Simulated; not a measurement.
In plane-wave PAW r²SCAN, MgSe in the wurtzite structure (P6_3mc) relaxes to a = 4.223 Å, c = 6.815 Å. Mg has 4 nearest neighbours from 2.57 Å (tetrahedral); Se has 4 nearest neighbours from 2.57 Å (tetrahedral). Against the elements it lies at -1.47 eV/atom, with no fitted shifts.

The Kohn–Sham gap is 3.35 eV (direct). The valence maximum lies at Γ and the conduction minimum at Γ. The screened hybrid HSE06 puts the gap at 3.63 eV. Gap from r²SCAN with spin–orbit coupling: 3.25 eV. Electrons at the band edge weigh 0.21, 0.22, 0.22 mₑ (principal values). The hole mass is 0.21, 3.2, 3.2 mₑ (principal values).

An equation-of-state fit gives a bulk modulus of 49.5 GPa. Bader charges are Mg +1.65, Se -1.65 e.

The workflow started from a Materials Project entry (that database holds measured and hypothetical structures alike); the Crystallography Open Database copy checked does not list it. COD files the formula under space group No. 225. Whether it is the stable phase at ambient conditions was not checked. Symmetry was held in the r²SCAN relaxation; whether a distortion lowers the energy is not shown. The references are the lowest solids computed at this level, not always the standard phases. Scalar-relativistic: spin–orbit coupling is off unless named, which matters more the heavier the elements.

Potentials: the earlier of the program's two PAW sets. The files were generated under PBE; for other functionals the program regenerates the frozen cores, and for LDA and PBEsol the local potential too.
